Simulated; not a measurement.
Al3Cr:
```
CELL_PARAMETERS angstrom
      3.82110     0.00000     0.00000
      0.00000     3.82110     0.00000
      0.00000     0.00000     8.04973
ATOMIC_POSITIONS crystal
  Al 0.00000 0.50000 0.25000
  Al 0.50000 0.00000 0.25000
  Al 0.00000 0.00000 0.50000
  Cr 0.00000 0.00000 0.00000
  Al 0.50000 0.00000 0.75000
  Al 0.00000 0.50000 0.75000
  Al 0.50000 0.50000 0.00000
  Cr 0.50000 0.50000 0.50000
```
The run started spin-polarised and ended antiferromagnetic, with the two Cr moments of the cell antiparallel.

Relaxed with r²SCAN. Special points in fractions of this cell's reciprocal vectors: Γ (0.000, 0.000, 0.000); X (0.000, 0.500, 0.000); M (0.500, 0.500, 0.000); Z (0.000, 0.000, 0.500); R (0.000, 0.500, 0.500); A (0.500, 0.500, 0.500).

**Question.** List the band energies nearest the Fermi level at these points for the unnamed program at the r²SCAN level (PAW).

**Answer.** In eV from the Fermi level; about four levels below and three above (degenerate sets whole), none deeper than 8.9 eV; points with the same levels are listed once.

```csv
k,below,above
Γ ↑,-1.28 -1.09 -0.12 -0.12,1.12 1.12 1.32
X ↑,-1.15 -1.06 -0.94 -0.72,0.35 1.11 1.95
M ↑,-1.64 -1.64 -1.16 -0.97,1.02 2.33 2.37 2.37
Z ↑,-1.66 -1.66 -1.28 -0.29 -0.29,0.20 1.02 1.14 1.14
R ↑,-1.62 -1.15 -0.90 -0.73,0.54 1.44 1.65
A ↑,-1.18 -1.16 -1.00 -0.04,0.82 1.76 1.76
```

Space group I4/mmm. The workflow started from a Materials Project entry (that database holds measured and hypothetical structures alike); the Crystallography Open Database copy checked does not list it. With Al and Cr taken as one species the sites form a tetragonally stretched fcc lattice, so it may be an ordered model of a mixed-site phase. Its standing as an ambient phase is unchecked. The cell was relaxed with r²SCAN under the symmetry of its start, as lowered by the spin order; whether a distortion lowers the energy is not shown. Spin order of the final state: antiferromagnetic, chosen from 5 collinear starts compared on coarse meshes (ties went to the first, and starts can fall back to one state), not a proven ground state. Other orbital occupations within this spin state were not tried. For itinerant 3d metals, meta-GGAs of the SCAN family and hybrids are commonly reported to give too large moments. Point labels and valley counts follow the cell and symmetry of the run, lower than the named group.

Potentials: the later of the program's two PAW sets.
